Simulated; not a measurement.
**Property card for Ga2W**

Ga₂W:
```xyz
6
Lattice="0.0000 4.2061 4.4075 2.5077 0.0000 4.4075 2.5077 4.2061 0.0000" Properties=species:S:1:pos:R:3 pbc="T T T"
Ga     1.2539     0.7023     2.2038
Ga     1.2539     3.5039     2.2038
Ga     2.5077     1.4008     4.4075
Ga     2.5077     7.0115     4.4075
W      3.7616     6.3092     6.6113
W      2.5077     4.2061     4.4075
```

Space group Fddd (No. 70); conventional cell a = 5.0154 Å, b = 8.4123 Å, c = 8.8151 Å, α = 90.00°, β = 90.00°, γ = 90.00°.

Method: plane-wave PAW PBE. Structure relaxed to zero pressure with the same functional. Other levels are named where they apply.

Cell and energy:

| Quantity | Value |
|---|---|
| Volume per atom | 15.50 Å³ |
| Density | 11.55 g/cm³ |
| Formation energy from the elements (no fitted shifts) | 0.080 eV/atom |

Electronic structure:

| Quantity | Result |
|---|---|
| Electronic character | metallic (no gap) |
| Density of states at the Fermi level | 0.37 states/eV per atom (mean over ±0.08 eV) |

The start of the workflow was typed in or built on a structure type; neither database checked (COD, Materials Project) lists it. Whether it is the stable phase at ambient conditions was not checked. The PBE relaxation kept the symmetry of its start; its stability against distortions is not shown here. No spin polarisation was allowed. Axis ratios of metals converge slowly with the k-mesh, so a and c are less sure than the volume. The references are the lowest solids computed at this level, not always the standard phases. Spin–orbit coupling is left out wherever it is not named.

Potentials: the earlier of the program's two PAW sets.
